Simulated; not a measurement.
MgS:
```
CELL_PARAMETERS angstrom
      0.00000     2.60157     2.60157
      2.60157     0.00000     2.60157
      2.60157     2.60157     0.00000
ATOMIC_POSITIONS crystal
  S  0.00000 0.00000 0.00000
  Mg 0.50000 0.50000 0.50000
```

Relaxed with r²SCAN.

Q: Give charges and volumes of the independent atoms from Bader basins, r²SCAN in a plane-wave PAW code.

A: 

| atom | Bader charge (e) | Bader volume (Å³) |
|---|---|---|
| S1 | -1.71 | 29.6 |
| Mg2 | +1.71 | 5.6 |

Space group Fm-3m (rock salt). The r²SCAN relaxation kept the symmetry of its start; phonons on a q-mesh show no instability.

Potentials: the later of the program's two PAW sets.
